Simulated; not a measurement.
A plane-wave DFT run (scalar-relativistic PAW potentials unless the input names others): input and command.

```yaml
crystal:
  lattice:
    - [0.0, 4.5621190615, 4.5621190615]
    - [4.5621190615, 0.0, 4.5621190615]
    - [4.5621190615, 4.5621190615, 0.0]
  atoms:
    - { symbol: Na, position: [0.75, 0.75, 0.75] }
    - { symbol: Na, position: [0.25, 0.25, 0.25] }
    - { symbol: Al, position: [0.0, 0.0, 0.0] }
    - { symbol: Hg, position: [0.5, 0.5, 0.5] }
    - { symbol: F, position: [0.750956, 0.249044, 0.249044] }
    - { symbol: F, position: [0.249044, 0.249044, 0.750956] }
    - { symbol: F, position: [0.249044, 0.750956, 0.750956] }
    - { symbol: F, position: [0.249044, 0.750956, 0.249044] }
    - { symbol: F, position: [0.750956, 0.249044, 0.750956] }
    - { symbol: F, position: [0.750956, 0.750956, 0.249044] }
basis:
  ecutwfc: 420
kpoints:
  mp_grid: { grid: [8, 8, 8] }
hamiltonian:
  xc: pbe
  pseudopotentials: { kind: nc }
scf:
  occupations: { method: gaussian, width: 0.1 }
  max_iter: 60
output:
  forces: true
  eigenvalues: true
  stress: true
magnetization:
  spin_polarized: true
  spin_orbit: true
```

```bash
dft run input.yaml --threads 2 --pin off --max-ram 2662MiB --backend cpu --events-out ev --progress --plain --runs-dir out
```

Problem. What is wrong with this input?

Solution. The program refuses it, because of spin-orbit coupling on scalar files and without noncollinear: true (magnetization: not typed → {"spin_polarized": true, "spin_orbit": true}; hamiltonian.pseudopotentials: not typed → {"kind": "nc"}). Without those keys it is accepted.

Abridged log:
```
Error: 2 input errors — fix all and re-run
  1. inconsistent input (magnetization.spin_orbit, magnetization.noncollinear): true requires noncollinear: true — spin–orbit coupling acts on 2-spinor wavefunctions; set both flags
  2. inconsistent input (magnetization.spin_orbit, hamiltonian.pseudopotentials.kind): true requires a fully-relativistic hamiltonian.pseudopotentials.kind (nc_fr or paw_fr), or kind: all_electron without datasets and paw, which then solves Dirac's equation on LAPW. paw_fr resolves this project's PAW files (source: dft) by j as it reads them
```